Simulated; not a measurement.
A starting guess for AlCrB:

```xyz
6
Lattice="1.5863 -6.9125 0.0000 1.5863 6.9125 0.0000 0.0000 0.0000 3.0645" Properties=species:S:1:pos:R:3 pbc="T T T"
Al     1.5863    -2.7472     0.7661
Al     1.5863     2.7472     2.2984
B      1.5863     0.4651     2.2984
B      1.5863    -0.4651     0.7661
Cr     1.5863     5.6747     2.2984
Cr     1.5863    -5.6747     0.7661
```

Spin-polarised; directions of the starting spins, atom by atom: 0 0 0 0 ↑ ↑.

What pressure and largest force component does r²SCAN in a plane-wave PAW code find here?

-20.1 GPa and 1.16 eV/Å.

Cell and atoms are relaxed under the start's symmetry. What changes?

The volume shrinks by 9.6 % and the energy changes by -111 meV/atom; space group Cmcm. Structure at the end of this first relaxation, on a coarse k-mesh:
```xyz
6
Lattice="1.4919 -6.9054 0.0000 1.4919 6.9054 0.0000 0.0000 0.0000 2.9471" Properties=species:S:1:pos:R:3 pbc="T T T"
Al     1.4919    -2.6443     0.7368
Al     1.4919     2.6443     2.2103
B      1.4919     0.4534     2.2103
B      1.4919    -0.4534     0.7368
Cr     1.4919     5.7453     2.2103
Cr     1.4919    -5.7453     0.7368
```

The start of the workflow was typed in or built on a structure type; neither database checked (COD, Materials Project) lists it. Whether it is the stable phase at ambient conditions was not checked. The cell was relaxed with r²SCAN under the symmetry of its start; its stability against distortions is not shown here. The workflow began spin-polarised and lost its moments.

Potentials: the earlier of the program's two PAW sets. The files were generated under PBE; for other functionals the program regenerates the frozen cores, and for LDA and PBEsol the local potential too.
